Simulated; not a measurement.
## Ta2SnO7: ¹¹⁹Sn Mössbauer parameters

Cell: an entry of the Crystallography Open Database (COD), its atoms then relaxed with PBE in this cell.

```
Ta Sn O
1.0
     8.57000   -2.43250    0.00000
     8.57000    2.43250    0.00000
    -0.09683    0.00000    5.54716
Ta Sn O
4 2 14
Direct
  0.92773 0.40740 0.68158
  0.59260 0.07227 0.81842
  0.07227 0.59260 0.31842
  0.40740 0.92773 0.18158
  0.80207 0.19793 0.25000
  0.19793 0.80207 0.75000
  0.59035 0.40965 0.75000
  0.40965 0.59035 0.25000
  0.05956 0.10005 0.51557
  0.89995 0.94044 0.98443
  0.94044 0.89995 0.48443
  0.10005 0.05956 0.01557
  0.61700 0.67914 0.44153
  0.32086 0.38300 0.05847
  0.38300 0.32086 0.55847
  0.67914 0.61700 0.94153
  0.15058 0.29420 0.34003
  0.70580 0.84942 0.15997
  0.84942 0.70580 0.65997
  0.29420 0.15058 0.84003
```

Sites (sets of like atoms) are named by element and the number of their first atom in this list.

Method: Kohn–Sham DFT, r2SCAN, plane waves and PAW, scalar-relativistic, 500 eV cutoff, Γ-centred 5×5×5 k-points, Fermi–Dirac smearing 0.02 eV.

Isomer shifts (against SnO₂) follow from the electron density at the nucleus, δ = α(ρ − ρ₀), with α = 0.093 mm s⁻¹ a₀³ and ρ₀ = 183072.84 a₀⁻³ from a line fitted to 8 measured compounds at this level of theory (rms miss 0.14 mm/s). ΔE_Q = ½eQV_zz(1 + η²/3)^½ with Q = -0.132 b for the 23.9 keV state.

Question: Where do the absorption lines lie?

Answer: Sn (2 atoms a cell): δ = 0.66, |ΔE_Q| = 1.67 mm/s, a doublet at -0.17 and 1.50 mm/s.

At this cell the r2SCAN pressure is -9 GPa, so with r2SCAN the cell would shrink if it were relaxed. The entry's cell may itself be off. The largest force is 0.4 eV/Å, so the atoms aren't at the calculated equilibrium and relaxing them would move these values. Without spin–orbit coupling (the program notes it for Sn) the gradients can shift by some per cent, and by up to a factor of two, as the program warns. With these PAW files V_zz is typically within 2 to 3 % of all-electron values, but misses above 10 % occur on Sn. The database positions were far from equilibrium, so the relaxed structure may not be the compound's real one.

The run behind this (20 atoms in its input) took 1.7 min (wall time) on 2 threads of Arm Neoverse V2, with a peak memory of 2 GiB. Command: `dft run input.yaml --threads 2 --pin off --max-ram 5120MiB --backend cpu --events-out ev --progress --plain --runs-dir out`. The host was shared with other jobs. The program was a development build.
